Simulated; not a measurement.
# From the elastic tensor of SrGaSi to moduli and sound speeds

Computed with an electronic-structure code, DFT PBEsol, scalar-relativistic, plane waves, PAW. Plane waves to 420 eV; Γ-centred k mesh 12×12×10; Fermi-Dirac smearing of 0.15 eV. No spin polarisation.

It takes space group P-6m2 (No. 187, hexagonal). The conventional cell has a = 4.167 Å, b = 4.167 Å, c = 4.629 Å, α = 90.00°, β = 90.00°, γ = 120.00°. Around Sr (site symmetry -6m2) lie 6 Ga at 3.34 Å and 6 Si at 3.34 Å. Ga (site symmetry -6m2) is surrounded by 3 Si at 2.41 Å. Around Si (site symmetry -6m2) lie 3 Ga at 2.41 Å.

In a metal, frequencies and elastic constants depend on the k mesh and the smearing, soft modes and shear constants most.

Relaxed-ion constants (GPa, on the Cartesian axes of the calculation):
C11 = 137.4, C12 = 42.7, C13 = 24.0, C22 = 137.4, C23 = 24.0, C33 = 80.7, C44 = 42.5, C55 = 42.5, C66 = 47.4 GPa; the others vanish.

Density 4.424 g/cm³; 3 atoms in 69.60 Å³.

The values that follow are for a polycrystal of randomly turned grains, by Hill's mean where one number stands.

With S = C⁻¹: B_V = (C11+C22+C33+2(C12+C13+C23))/9, G_V = (C11+C22+C33−C12−C13−C23+3(C44+C55+C66))/15, 1/B_R = S11+S22+S33+2(S12+S13+S23), 15/G_R = 4(S11+S22+S33−S12−S13−S23)+3(S44+S55+S66); Hill is their mean. Then v_l = √((B+4G/3)/ρ), v_t = √(G/ρ), v_m = [(2/v_t³+1/v_l³)/3]^(−1/3) and Θ = (ħ/k_B)·v_m·(6π²n/V)^(1/3) for n atoms in the volume V; E = 9BG/(3B+G), ν = (3B−2G)/(2(3B+G)) and A^U = 5G_V/G_R + B_V/B_R − 6.

```json
{
 "Bulk modulus, Voigt / Reuss / Hill": "59.6 / 54.5 / 57.1 GPa",
 "Shear modulus, Voigt / Reuss / Hill": "44.1 / 43.1 / 43.6 GPa",
 "Young's modulus": "104 GPa",
 "Poisson ratio": "0.196",
 "Pugh ratio B/G": "1.31 (under 1.75, the rule of thumb for brittle)",
 "Universal anisotropy index": "0.21",
 "Longitudinal and transverse sound speeds": "5103 and 3139 m/s",
 "Debye temperature from the mean sound speed": "362 K"
}
```

Whether SrGaSi exists in this form wasn't checked.

Cost: 1 run of about 5.6 core-minutes, on Intel Xeon 6975P-C (Granite Rapids) (shared hosts).